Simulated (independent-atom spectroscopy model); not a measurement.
## La₃SmFe₄O₁₂: ion backscattering

Material: La₃SmFe₄O₁₂, density 6.546 g/cm³ (from a DFT-relaxed cell). Simulated ion backscattering from a thin film (Rutherford cross sections with L'Ecuyer screening, mean atomic weights, no energy loss or resonances); ideal resolution, and atoms about as light as the ion give no peak.

Conditions: 1 MeV ⁴He ions, scattering angle 170°.

| energy (keV) | assignment | relative intensity | kinematic factor | cross section (b/sr) |
| --- | --- | --- | --- | --- |
| 362 | O | 7.1 | 0.3625 | 0.296 |
| 752 | Fe | 27.9 | 0.7520 | 3.49 |
| 892 | La | 100.0 | 0.8919 | 16.7 |
| 900 | Sm | 39.3 | 0.8997 | 19.7 |
